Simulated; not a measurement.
EuNi5:
```yaml
crystal:
  lattice:
    - [4.92836, 0.00000, 0.00000]
    - [-2.46418, 4.26809, 0.00000]
    - [0.00000, 0.00000, 3.89891]
  atoms:
    - { symbol: Eu, position: [0.00000, 0.00000, 0.00000] }
    - { symbol: Ni, position: [0.00000, 0.50000, 0.50000] }
    - { symbol: Ni, position: [0.50000, 0.00000, 0.50000] }
    - { symbol: Ni, position: [0.50000, 0.50000, 0.50000] }
    - { symbol: Ni, position: [0.33333, 0.66667, 0.00000] }
    - { symbol: Ni, position: [0.66667, 0.33333, 0.00000] }
```

Relaxed with r²SCAN. The run started spin-polarised and ended ferrimagnetic, with the Eu moment along ↑ and the Ni moments opposite. Special points in fractions of this cell's reciprocal vectors: Γ (0.000, 0.000, 0.000); M (0.500, 0.000, 0.000); K (0.333, 0.333, 0.000); A (0.000, 0.000, 0.500); L (0.500, 0.000, 0.500); H (0.333, 0.333, 0.500).

### Question
List the band energies nearest the Fermi level at these points for plane-wave PAW r²SCAN.

### Answer
In eV from the Fermi level; about four levels below and three above (degenerate sets whole), none deeper than 8.9 eV; points with the same levels are listed once.

| k | below | above |
|---|---|---|
| Γ ↑ | -0.41 -0.41 -0.40 -0.40 | 0.67 0.67 0.73 |
| M ↑ | -0.33 -0.19 -0.14 -0.03 | 0.44 0.67 2.01 |
| K ↑ | -0.23 -0.10 -0.10 0.00 | 0.66 2.21 3.35 3.35 |
| A ↑ | -0.44 -0.44 -0.43 -0.32 -0.32 | 0.01 0.01 0.14 |
| L ↑ | -0.29 -0.27 -0.27 -0.25 | 0.03 0.29 0.43 |
| H ↑ | -0.32 -0.32 -0.23 -0.23 | 0.06 0.29 0.29 |
| Γ ↓ | -1.15 -1.15 -0.66 -0.52 -0.52 | 0.78 1.56 1.56 |
| M ↓ | -1.23 -1.18 -1.07 -0.52 | 0.61 1.59 2.75 |
| K ↓ | -1.00 -1.00 -0.65 -0.53 | 2.67 3.70 3.70 |
| A ↓ | -0.91 -0.66 -0.57 -0.57 | 0.66 0.66 0.71 |
| L ↓ | -1.01 -0.63 -0.60 -0.27 | 0.19 2.34 2.83 |
| H ↓ | -1.18 -1.18 -1.13 -0.85 -0.85 | 0.36 0.36 1.26 |

Space group P6/mmm. The workflow started from a Materials Project entry (that database holds measured and hypothetical structures alike); the Crystallography Open Database files this formula in space group No. 191, but the cells were not matched. Its standing as an ambient phase is unchecked. The r²SCAN relaxation kept the symmetry of its start; whether a distortion lowers the energy is not shown. Spin order of the final state: ferrimagnetic (Ni moments opposite to Eu), chosen from 2 collinear starts compared on coarse meshes (ties went to the first, and starts can fall back to one state), not a proven ground state. Caveat: open 4f shells can settle in a state that is not the lowest. Other orbital occupations within this spin state were not tried. No Hubbard U is applied. Scalar-relativistic: spin–orbit coupling is off unless named, which matters more the heavier the elements.

Potentials: the later of the program's two PAW sets.
